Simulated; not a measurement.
Input and command of a calculation (plane waves; scalar-relativistic PAW potentials unless the input names others):

```yaml
crystal:
  lattice:
    - [6.2273579396, 0.0, 0.0]
    - [0.0, 6.2273579396, 0.0]
    - [0.0, 0.0, 6.2273579396]
  atoms:
    - { symbol: Ba, position: [0.0, 0.0, 0.0] }
    - { symbol: Ag, position: [0.5, 0.5, 0.5] }
    - { symbol: Br, position: [0.5, 0.0, 0.0] }
    - { symbol: Br, position: [0.0, 0.5, 0.0] }
    - { symbol: Br, position: [0.0, 0.0, 0.5] }
basis:
  ecutwfc: 420
kpoints:
  mp_grid: { grid: [1, 1, 1] }
hamiltonian:
  xc: pbe
scf:
  occupations: { method: gaussian, width: 0.02 }
  max_iter: 75
output:
  forces: true
  eigenvalues: true
  stress: true
```

```bash
dft run input.yaml --threads 1 --pin off --max-ram 2560MiB --backend cpu --events-out ev --progress --plain --runs-dir out
```

Abridged log:
```
Basis set: ecut = 420 eV, 4729 PW (Γ), exchange–correlation on 90×90×90 points (8 copies of the dense FFT grid, shifted against one another)
Bands: 30, of which v1, the nominal top of the filled ones, is band 25 counted from 1 (24 counted from 0)
Symmetry: 48 space group operations
k-points: 1
SCF iter   1: F=—  HF=-21890.763933 eV  |F-HF|=—  |Δ(HF+E_count)|=         —  Δρ=1.13e-2  dr2=7.89e-1  ethr=1.77e-3  ⟨swp⟩=11.0  Hψ=168  notcnv=0
SCF iter   2: F=—  HF=-21890.536249 eV  |F-HF|=—  |Δ(HF+E_count)|=   2.28e-1  Δρ=5.65e-3  dr2=2.11e-1  ethr=1.58e-3  ⟨swp⟩=3.0  Hψ=58  notcnv=0  defer=1
SCF iter   3: F=—  HF=-21890.465471 eV  |F-HF|=—  |Δ(HF+E_count)|=   7.08e-2  Δρ=1.85e-3  dr2=2.07e-2  ethr=4.22e-4  ⟨swp⟩=3.0  Hψ=46  notcnv=0
automatic band count: iteration 3 solves 29 bands in place of 30: the levels show a gap, and the empty bands left out lie too high to hold charge; the band table lists the bands solved (type scf.n_extra_bands for more)
SCF iter   4: F=—  HF=-21890.462373 eV  |F-HF|=—  |Δ(HF+E_count)|=   3.10e-3  Δρ=1.71e-3  dr2=5.70e-3  ethr=4.14e-5  ⟨swp⟩=3.0  Hψ=66  notcnv=0
SCF iter   5: F=—  HF=-21890.460842 eV  |F-HF|=—  |Δ(HF+E_count)|=   1.53e-3  Δρ=2.66e-4  dr2=3.11e-4  ethr=1.14e-5  ⟨swp⟩=3.0  Hψ=55  notcnv=0
SCF iter   6: F=—  HF=-21890.460963 eV  |F-HF|=—  |Δ(HF+E_count)|=   1.20e-4  Δρ=6.27e-5  dr2=1.26e-5  ethr=6.23e-7  ⟨swp⟩=2.0  Hψ=43  notcnv=0
SCF iter   7: F=—  HF=-21890.460800 eV  |F-HF|=—  |Δ(HF+E_count)|=   1.62e-4  Δρ=1.07e-5  dr2=3.76e-7  ethr=2.52e-8  ⟨swp⟩=2.0  Hψ=51  notcnv=0
SCF iter   8: F=-21890.460800 eV  HF=-21890.460800 eV  |F-HF|=8.58e-9  |Δ(HF+E_count)|=   2.99e-7  Δρ=1.76e-6  dr2=1.57e-8  ethr=2.00e-10  ⟨swp⟩=7.0  Hψ=126  notcnv=0
SCF 1 converged in 8 iterations: F = -21890.460800 eV  dr2 = 1.57e-8
SCF converged after 8 iterations
Free energy (F): -21890.460800 eV
Harris-Foulkes:  -21890.460800 eV  (|F-HF|=8.58e-9)
Internal energy: -21890.460782 eV  (E = F + TS)
E sigma→0 (E₀):  -21890.460791 eV
Entropy (-TS):   -0.000019 eV (-0.004 meV/atom)
Fermi energy:    1.100253 eV
--- Forces (eV/Å), atoms counted from 1 ---
  atom   1  Ba     0.00000000     0.00000000     0.00000000
  atom   2  Ag     0.00000000     0.00000000     0.00000000
  atom   3  Br     0.00000000     0.00000000     0.00000000
  atom   4  Br     0.00000000     0.00000000     0.00000000
  atom   5  Br     0.00000000     0.00000000     0.00000000
--- Stress (GPa, compression-positive) ---
        5.029572       0.000000       0.000000
        0.000000       5.029572       0.000000
        0.000000       0.000000       5.029572
  P = ⅓ Tr σ = 5.0296 GPa (50.296 kbar)
```

Question: What should be changed?

Answer: The fault is one k-point for a small cell (kpoints.mp_grid.grid: [6, 6, 6] → [1, 1, 1], the first being the value of the sound run). Setting it back cures it. The run converged all the same, with an energy at zero smearing 801 meV/atom above the reference's, pressure 5.03 GPa, largest force 0.000 eV/Å, gap on the mesh 0.11 eV, so convergence alone doesn't show that an input is right. A reference run on usual settings, whose relaxation ended at this geometry, converged, and the end of its own relaxation has pressure 0.10 GPa, largest force 0.000 eV/Å, gap on the mesh 0.66 eV.

Time: 1.9 s on 1 thread of Intel(R) Xeon(R) Platinum 8259CL CPU @ 2.50GHz (Skylake/Cascade Lake), on a shared host, peak memory 0.42 GiB.